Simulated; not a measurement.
**Question.** Free-standing sheets of NiSb2Te4, MnBi2Te4-type layer and CoCl2, 1T layer are relaxed with r²SCAN+D4 (plane waves, PAW). Aligned at the vacuum level, what band offsets and what type of junction result?

**Answer.** NiSb2Te4: VBM -4.35, CBM -4.13 eV; CoCl2: VBM -6.89, CBM -5.34 eV. Valence offset 2.53 eV (NiSb2Te4 higher), conduction offset 1.21 eV (CoCl2 lower): type III (broken gap).

Mismatch of the primitive lattice constants: 4.157 against 3.534 Å, 17.6 %.

Natural alignment of Kohn–Sham levels: no interface dipole, strain or quasiparticle shift.

Spin orders computed, not proven ground states: NiSb2Te4, MnBi2Te4-type layer ferromagnetic; CoCl2, 1T layer ferromagnetic. All cells were relaxed under the symmetry of their starts (and spin orders); stability against distortions was not tested throughout. Scalar-relativistic: spin–orbit coupling is off unless named, which matters more the heavier the elements. Constructed layers (a layer type filled with these elements): NiSb2Te4, MnBi2Te4-type layer.

Potentials: the later of the program's two PAW sets.
